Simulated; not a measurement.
AlCo (CsCl type, space group No. 221), a = 2.8520 Å, b = 2.8520 Å, c = 2.8520 Å, α = 90.00°, β = 90.00°, γ = 90.00°.

Relaxed with PBE.

Problem. Decompose the optical modes at the zone centre into irreducible representations, and say which are infrared and Raman allowed.

Solution. Point group m-3m: Γ_opt = T1u. Infrared: T1u. Raman: none.

Problem. Assign frequencies (DFPT, DFT-PBE with PAW potentials).

Solution. T1u 326 cm⁻¹.

Space group Pm-3m (CsCl type). Symmetry was held in the PBE relaxation; phonons on a q-mesh show no instability. The run is not spin-polarised. As this level gives no gap, phonon frequencies hold no LO–TO term and depend on the k-mesh and smearing (Fermi–Dirac, 0.1 eV here).

Potentials: the later of the program's two PAW sets.
